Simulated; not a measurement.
**One input, then a changed one: InAs (wurtzite type)**

First run: DFT, PBE, norm-conserving pseudopotentials, the program's default files, scalar-relativistic.

Command: `dft run input.yaml --threads 1 --pin off --max-ram 3072MiB --backend cpu --events-out ev --progress --plain --runs-dir out` It took 35 s on 1 thread of Intel(R) Xeon(R) Platinum 8488C (Sapphire Rapids), on a shared host, peak memory 0.66 GiB.

```yaml
crystal:
  lattice:
    - [4.2750526212, 0.0, 0.0]
    - [-2.1375263106, 3.7023041724, 0.0]
    - [0.0, 0.0, 7.0319429025]
  atoms:
    - { symbol: In, position: [0.3333333333, 0.6666666667, 0.000972873] }
    - { symbol: In, position: [0.6666666667, 0.3333333333, 0.500972873] }
    - { symbol: As, position: [0.3333333333, 0.6666666667, 0.375027127] }
    - { symbol: As, position: [0.6666666667, 0.3333333333, 0.875027127] }
kpoints:
  mp_grid: { grid: [9, 9, 5] }
scf:
  occupations: { method: fermi_dirac, width: 0.05 }
hamiltonian:
  xc: pbe
  pseudopotentials: { kind: nc }
output:
  forces: true
  stress: true
  eigenvalues: true
```

The cell comes from a relaxation on PAW files under the same functional, begun from a prototype that needn't be the stable phase.

This run: volume at 0.94 of the series' base cell.

It converges in 8 SCF iterations at a pressure of 3.52 GPa, cutoff 1143 eV.

The input is then changed:

```diff
 scf:
-  occupations: { method: fermi_dirac, width: 0.05 }
+  occupations: { method: methfessel_paxton, width: 0.001 }
 hamiltonian:
   eigenvalues: true
+basis:
+  xc_grid: 3
+  ecutrho_ratio: 6
```

**Question.** What does the second run give?

**Answer.** It converges in 8 SCF iterations at a pressure of 3.52 GPa, largest force 0.001 eV/Å, cutoff 1143 eV, free energy +0.1 meV/atom against the first run's. Results part of its log:
```
SCF 1 converged in 8 iterations: F = -9388.620944 eV  dr2 = 7.31e-9
SCF converged after 8 iterations
Stability not checked: this state was not tested for a lower state beside it, because cold or Methfessel-Paxton smearing, or corrected tetrahedra, fill the levels in a way that the test cannot read (fill_not_monotonic; see scf.lower_state_search)
Free energy (F): -9388.620944 eV
Harris-Foulkes:  -9388.620944 eV  (|F-HF|=2.31e-9)
Internal energy: -9388.620943 eV  (E = F + TS)
E sigma→0 (E₀):  -9388.620944 eV
Entropy (-TS):   -0.000001 eV (-0.000 meV/atom)
Fermi energy:    8.066208 eV
Step filling:    the computed levels leave a gap of 0.0000 eV = 0.0 smearing widths at the electron count; against every level under it full and every level over it empty, smearing changes F+E_penalty+E_count by -1.39e-3 meV and its σ→0 estimate by -1.04e-3 meV
--- Per-component energies (eV) ---
  E_band       = -615.601423
  E_kinetic    = 6424.537275
  E_local      = -8194.266478  (includes V_loc(G=0)·N_el)
  E_nonlocal   = -3070.180810
  E_hartree    = 2864.437283
  E_xc         = -2384.831849
  E_vxc        = -1504.565329  (∫ρ·V_xc dr)
[... lines left out ...]
  E_closure    = 0.000000  (closes the sum)
  Σ components = -9388.620944   (vs F -9388.620944, Δ=0.00e0)
--- Forces (eV/Å), atoms counted from 1 ---
  atom   1  In     0.00000000    -0.00000000     0.00116895
  atom   2  In    -0.00000000     0.00000000     0.00116895
  atom   3  As     0.00000000    -0.00000000    -0.00118270
  atom   4  As    -0.00000000     0.00000000    -0.00118270
  max |Σ_I F_I| component: 2.75e-5 eV/Å
--- Stress (GPa, compression-positive) ---
        3.524491       0.000000       0.000000
       -0.000000       3.524491       0.000000
        0.000000       0.000000       3.522041
  P = ⅓ Tr σ = 3.5237 GPa (35.237 kbar)
--- Band table (eV; the first three rows and the last of 36) ---
  k-point 0: bands = ["-27.0130", "-27.0130", "-27.0103", "-27.0103", "-27.0102", "-27.0102", "-27.0028", "-27.0028", "-27.0025", "-27.0025", "-6.5260", "-6.4079", "-6.4038", "-6.4038", "-6.3843", "-6.3843", "-6.2992", "-6.2992", "-6.2770", "-6.2770", "-3.8149", "-2.3726", "2.2752", "7.0260", "7.0260", "7.8268", "7.9760", "8.0662", "8.0662", "8.7896", "11.8311", "11.8311", "12.1261", "13.3930"]
  k-point 1: bands = ["-27.0130", "-27.0130", "-27.0103", "-27.0103", "-27.0102", "-27.0102", "-27.0027", "-27.0027", "-27.0025", "-27.0025", "-6.5153", "-6.4199", "-6.4023", "-6.4023", "-6.3866", "-6.3866", "-6.2967", "-6.2967", "-6.2788", "-6.2788", "-3.7137", "-2.5721", "2.6675", "6.4452", "7.1081", "7.1081", "7.9432", "7.9432", "8.8918", "9.1035", "11.9463", "11.9463", "11.9926", "13.1734"]
  k-point 2: bands = ["-27.0130", "-27.0130", "-27.0103", "-27.0103", "-27.0103", "-27.0103", "-27.0027", "-27.0027", "-27.0026", "-27.0026", "-6.4869", "-6.4505", "-6.3981", "-6.3981", "-6.3920", "-6.3920", "-6.2906", "-6.2906", "-6.2838", "-6.2838", "-3.4250", "-3.0023", "3.6633", "4.9855", "7.3364", "7.3364", "7.6515", "7.6515", "9.1727", "9.4591", "12.2622", "12.2622", "12.4832", "12.7121"]
  k-point 35: bands = ["-27.0127", "-27.0127", "-27.0103", "-27.0103", "-27.0103", "-27.0102", "-27.0025", "-27.0024", "-27.0024", "-27.0024", "-6.5527", "-6.5527", "-6.3665", "-6.3549", "-6.3549", "-6.3534", "-6.2951", "-6.2909", "-6.2909", "-6.2890", "-1.9394", "-1.9394", "2.3345", "2.3345", "4.6479", "5.0903", "6.4593", "6.4593", "10.3809", "10.3809", "11.9970", "13.2932", "13.6050", "13.6050"]
```
